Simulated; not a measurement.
Relaxed-ion elastic tensor of SiO$_{2}$ (rutile, space group No. 136) in GPa (Voigt order), PBEsol (plane waves, PAW); density 4.23 g/cm³, 7.85 Å³ per atom.

```
420  196  187  0.0  0.0  0.0
196  420  187  0.0  0.0  0.0
187  187  716  0.0  0.0  0.0
0.0  0.0  0.0  239  0.0  0.0
0.0  0.0  0.0  0.0  239  0.0
0.0  0.0  0.0  0.0  0.0  307
```

Problem. Is the crystal mechanically stable?

Solution. Yes: the smallest eigenvalue of C is 223 GPa.

Problem. Work out the Voigt, Reuss and Hill averages.

Solution. K_V = 300, K_R = 285, K_H = 293; G_V = 223, G_R = 197, G_H = 210 GPa.

Problem. Give Young's modulus, Poisson's ratio, Pugh's ratio and the universal anisotropy index.

Solution. E = 9KG/(3K + G) = 508 GPa; ν = 0.21; K/G = 1.39 (brittle by the Pugh limit of 1.75); A_U = 5G_V/G_R + K_V/K_R − 6 = 0.71.

Problem. Estimate the sound speeds and the Debye temperature.

Solution. v_l = √((K + 4G/3)/ρ) = 11600 m/s, v_t = √(G/ρ) = 7040 m/s, mean 7780 m/s; Θ = (h/k)(3n/4πV)^(1/3) v_m = 1160 K.

Problem. How much does each axis shrink under pressure?

Solution. Linear compressibilities β_i = Σ_j S_ij (j = 1 to 3): x 1.4, y 1.4, z 0.65 per TPa.

Space group P4_2/mnm (rutile). This is a known high-pressure phase of the composition, computed here at zero pressure and temperature. The cell was relaxed with PBEsol under the symmetry of its start; whether a distortion lowers the energy is not shown.

Potentials: the earlier of the program's two PAW sets. The files were generated under PBE; for other functionals the program regenerates the frozen cores, and for LDA and PBEsol the local potential too.
